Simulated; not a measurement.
BeMo2:
```yaml
crystal:
  lattice:
    - [0.00000, 3.58429, 3.58429]
    - [3.58429, 0.00000, 3.58429]
    - [3.58429, 3.58429, 0.00000]
  atoms:
    - { symbol: Mo, position: [0.62500, 0.62500, 0.62500] }
    - { symbol: Mo, position: [0.12500, 0.62500, 0.62500] }
    - { symbol: Mo, position: [0.62500, 0.12500, 0.62500] }
    - { symbol: Mo, position: [0.62500, 0.62500, 0.12500] }
    - { symbol: Be, position: [0.25000, 0.25000, 0.25000] }
    - { symbol: Be, position: [0.00000, 0.00000, 0.00000] }
```

Relaxed with PBEsol. Special points in fractions of this cell's reciprocal vectors: Γ (0.000, 0.000, 0.000); X (0.500, 0.000, 0.500); U (0.625, 0.250, 0.625); K (0.375, 0.375, 0.750); L (0.500, 0.500, 0.500); W (0.500, 0.250, 0.750).

Question: List the band energies nearest the Fermi level at these points for PBEsol in a plane-wave PAW code.

Answer: In eV from the Fermi level; about four levels below and three above (degenerate sets whole), none deeper than 8.9 eV; points with the same levels are listed once.

```
k                          below                above
-  -----------------------------  -------------------
Γ  -3.60 -3.60 -3.60 -3.01 -3.01  1.29 1.35 1.35 1.35
X        -0.25 -0.25 -0.18 -0.18  2.19 2.19 2.49 2.49
U        -1.61 -1.03 -1.01 -0.38       0.52 0.57 0.91
L        -0.63 -0.63 -0.10 -0.10       1.99 2.10 2.10
W        -1.51 -1.51 -1.01 -1.01  0.15 0.15 0.53 0.53
```

Space group Fd-3m (cubic Laves (MgCu2 type)). The cell is a constructed one: a structure type filled with these elements; neither database checked (COD, Materials Project) lists it. Its standing as an ambient phase is unchecked. The cell was relaxed with PBEsol under the symmetry of its start; phonons show weakly imaginary modes. No spin polarisation was allowed. Scalar-relativistic: spin–orbit coupling is off unless named, which matters more the heavier the elements.

Potentials: the earlier of the program's two PAW sets. The files were generated under PBE; for other functionals the program regenerates the frozen cores, and for LDA and PBEsol the local potential too.
